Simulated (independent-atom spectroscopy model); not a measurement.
Simulated: specular X-ray reflectivity by Parratt recursion with Névot-Croce roughness and Henke factors; no beam divergence or background; θ is the grazing angle of incidence, not 2θ. Photon energy 8047.8 eV (λ = 1.5406 Å).

Q: A film of SiO₂ lies on MgO (density 3.58 g/cm³, roughness 0.34 nm). What thickness, density and surface roughness give this curve?

```tsv
θ (°)	log₁₀ R
0.1	-0.01
0.15	-0.01
0.2	-0.01
0.25	-0.03
0.3	-1.14
0.35	-2.29
0.4	-4.50
0.45	-3.15
0.5	-2.80
0.55	-2.71
0.6	-2.72
0.65	-2.79
0.7	-2.91
0.75	-3.06
0.8	-3.26
0.85	-3.51
0.9	-3.83
0.95	-4.25
1	-4.91
1.05	-6.50
1.1	-5.26
1.15	-4.77
1.2	-4.56
1.25	-4.47
1.3	-4.45
1.35	-4.49
1.4	-4.58
1.45	-4.70
1.5	-4.87
1.55	-5.08
1.6	-5.34
1.65	-5.63
1.7	-5.88
1.75	-5.95
1.8	-5.86
1.85	-5.75
1.9	-5.69
1.95	-5.66
2	-5.68
2.05	-5.72
```

A: The curve was made with thickness 6.41 nm, density 2.15 g/cm³ and roughness 0.74 nm. In a fit the fringe spacing fixes the thickness, the fringe contrast the density (the film is lighter than the substrate, whose critical angle can dominate), and the decay at high angle the roughness. Three successive clear minima on this grid, from 0.4° to 1.75°, give λ/(2Δsin θ) ≈ 6.5 nm without a refraction correction.
